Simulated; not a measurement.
An input (plane waves, PAW) for antiCdI2-structured Ac₂Te that has something wrong with it:

```yaml
crystal:
  lattice:
    - [4.286698543694, 2.88673131438e-11, 0.0]
    - [-2.143349271872, 3.712389837191, 0.0]
    - [0.0, 0.0, 7.69750632]
  atoms:
    - { symbol: Ac, position: [0.3333333333333, 0.6666666666667, 0.287242779] }
    - { symbol: Ac, position: [0.6666666666667, 0.3333333333333, 0.712757221] }
    - { symbol: Te, position: [0.0, 0.0, 0.0] }
basis:
  ecutwfc: 600
  ecutrho_ratio: 5
kpoints:
  mp_grid: { grid: [8, 8, 4] }
hamiltonian:
  xc: pbesol
scf:
  occupations: { method: fixed }
  max_iter: 50
output:
  forces: true
  stress: true
```

Launched as:
```sh
dft run input.yaml --threads 4 --pin off --max-ram 4096MiB --backend cpu --events-out ev --progress --plain --runs-dir out
```

**Question.** What is wrong with it?

**Answer.** Fixed occupations whatever the gap. Against the sound input: scf.occupations: {"method": "gaussian", "width": 0.05} → {"method": "fixed"} (the cap on iterations is only a precaution).

What the program printed:

```
SCF iter   1: F=—  HF=-38625.351183 eV  |F-HF|=—  |Δ(HF+E_count)|=         —  Δρ=5.78e-2  dr2=3.07e1  ethr=3.10e-3  ⟨swp⟩=5.7  Hψ=4302  notcnv=0  defer=116
SCF iter   2: F=—  HF=-38621.223436 eV  |F-HF|=—  |Δ(HF+E_count)|=    4.13e0  Δρ=1.75e-2  dr2=1.95e0  ethr=3.10e-3  ⟨swp⟩=4.4  Hψ=2668  notcnv=0  defer=134
SCF iter   3: F=—  HF=-38620.815602 eV  |F-HF|=—  |Δ(HF+E_count)|=   4.08e-1  Δρ=7.52e-3  dr2=2.73e-1  ethr=3.10e-3  ⟨swp⟩=3.1  Hψ=1781  notcnv=0  defer=120
SCF iter   4: F=—  HF=-38620.750563 eV  |F-HF|=—  |Δ(HF+E_count)|=   6.50e-2  Δρ=1.89e-3  dr2=8.00e-3  ethr=4.70e-4  ⟨swp⟩=3.8  Hψ=1700  notcnv=0  defer=138
SCF iter   5: F=—  HF=-38620.749392 eV  |F-HF|=—  |Δ(HF+E_count)|=   1.17e-3  Δρ=5.72e-4  dr2=5.51e-4  ethr=1.38e-5  ⟨swp⟩=3.0  Hψ=1763  notcnv=0  defer=138
SCF iter   6: F=—  HF=-38620.749297 eV  |F-HF|=—  |Δ(HF+E_count)|=   9.50e-5  Δρ=1.25e-4  dr2=2.78e-5  ethr=9.50e-7  ⟨swp⟩=2.0  Hψ=1909  notcnv=0  defer=138
SCF iter   7: F=—  HF=-38620.749311 eV  |F-HF|=—  |Δ(HF+E_count)|=   1.39e-5  Δρ=3.09e-5  dr2=2.17e-6  ethr=4.79e-8  ⟨swp⟩=2.0  Hψ=1336  notcnv=0  defer=134
SCF iter   8: F=-38620.749311 eV  HF=-38620.749311 eV  |F-HF|=5.41e-8  |Δ(HF+E_count)|=   4.10e-8  Δρ=6.45e-6  dr2=1.14e-7  ethr=2.11e-10  ⟨swp⟩=5.0  Hψ=5857  notcnv=0
```

```
SCF 1 converged in 8 iterations: F = -38620.749311 eV  dr2 = 1.14e-7
SCF converged after 8 iterations
Free energy (F): -38620.749311 eV
E sigma→0 (E₀):  -38620.749311 eV
Fermi energy:    11.907771 eV
--- Forces (eV/Å), atoms counted from 1 ---
  atom   1  Ac     0.00000000     0.00000000     0.01686447
  atom   2  Ac     0.00000000     0.00000000    -0.01686447
  atom   3  Te     0.00000000     0.00000000     0.00000000
--- Stress (GPa, compression-positive) ---
        0.005290       0.000000       0.000000
        0.000000       0.005290       0.000000
        0.000000       0.000000       0.273458
  P = ⅓ Tr σ = 0.0947 GPa (0.947 kbar)
```

The run converged all the same; its warnings (band overlap at count, metallic iterate) point to the fault. Its energy lies 3 meV/atom from the sound one. Cost: 4.8 s on 4 threads of Arm Neoverse V1, on a shared host, peak memory 0.79 GiB. The run before the change (PBEsol, 600 eV, 8×8×4 mesh) gave:

| run | P (GPa) | gap on the mesh (eV) | cell moment (μB) | largest force component (eV/Å) |
| --- | --- | --- | --- | --- |
| sound | 0.0 | metal | – | 0.002 |
| spoiled | 0.1 | metal | – | 0.017 |

The cell came from substitution into a structure type; whether the compound takes it is for experiment to say.
